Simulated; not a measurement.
**AgClO₄: computed DOS**

Space group F-43m (No. 216). a = 6.920 Å, b = 6.920 Å, c = 6.920 Å, α = 90.00°, β = 90.00°, γ = 90.00°
| atom | site | symmetry | x | y | z |
| --- | --- | --- | --- | --- | --- |
| Ag | 4b | -43m | 0.5000 | 0.0000 | 0.0000 |
| Cl | 4a | -43m | 0.0000 | 0.0000 | 0.0000 |
| O | 16e | .3m | 0.1270 | 0.3730 | 0.6270 |

The runs use the primitive cell with vectors (0.000, 3.460, 3.460), (3.460, 0.000, 3.460), (3.460, 3.460, 0.000) Å, to which the k mesh refers.

The geometry is COD entry 1010574, unchecked; take it as a test cell. It is an old determination, and later ones may differ.

Level of theory: DFT, PBEsol, all-electron LAPW, scalar-relativistic.

Sampling and basis: a Γ-centred 5×5×5 k mesh, Fermi–Dirac smearing of 0.03 eV, basis error target 1 meV/atom, no spin polarisation.

States per eV and cell, averaged over 0.6 eV, from -8.8 to 6.0 eV, with energies (bin centres) from the valence-band top; empty bins are left out. The partial columns, the largest 5 alone, are projections on Löwdin-orthogonalised atomic shells (those that the program's projection atoms carry: the occupied ones and, for some elements, an empty d or f shell; other empty shells have no column), summed over atoms of an element. Weights on diffuse s and p shells depend on that basis and aren't pure angular character.

```csv
E (eV),total,O 2p,Ag 4d,Cl 3p,Ag 5s,O 2s
-8.6,0.67,0.37,0.01,0.14,0.00,0.13
-8.0,2.14,1.10,0.02,0.45,0.00,0.51
-7.4,1.13,0.56,0.01,0.27,0.00,0.27
-6.8,6.06,2.75,0.02,1.59,0.01,1.60
-3.8,4.33,3.63,0.15,0.05,0.28,0.05
-3.2,5.77,5.06,0.32,0.07,0.02,0.05
-2.6,5.91,4.73,0.79,0.07,0.01,0.08
-2.0,1.04,0.72,0.26,0.00,0.00,0.02
-1.4,6.13,2.38,3.64,0.02,0.00,0.04
-0.8,11.13,2.20,8.76,0.04,0.00,0.05
-0.2,9.02,6.28,2.65,0.01,0.00,0.02
2.8,0.21,0.01,0.00,0.00,0.17,0.02
3.4,0.61,0.05,0.00,0.02,0.50,0.02
4.0,1.69,0.21,0.00,0.07,1.31,0.02
4.6,1.44,0.41,0.00,0.05,0.74,0.04
5.2,1.62,0.88,0.00,0.11,0.05,0.08
5.8,1.83,0.92,0.00,0.33,0.01,0.07
```

Task: Where is the centre of the filled Ag 4d states between -13 eV and the top of the filled states?

Result: -1.09 eV from the valence-band top.

The run behind this (6 atoms in its input) needed 1.7 min of wall time on 2 threads of Arm Neoverse V2, with a peak memory of 0.61 GiB. Command: `dft run input.yaml --threads 2 --pin off --max-ram 5120MiB --backend cpu --events-out ev --progress --plain --runs-dir out`. The host was shared with other jobs. The program was a development build.
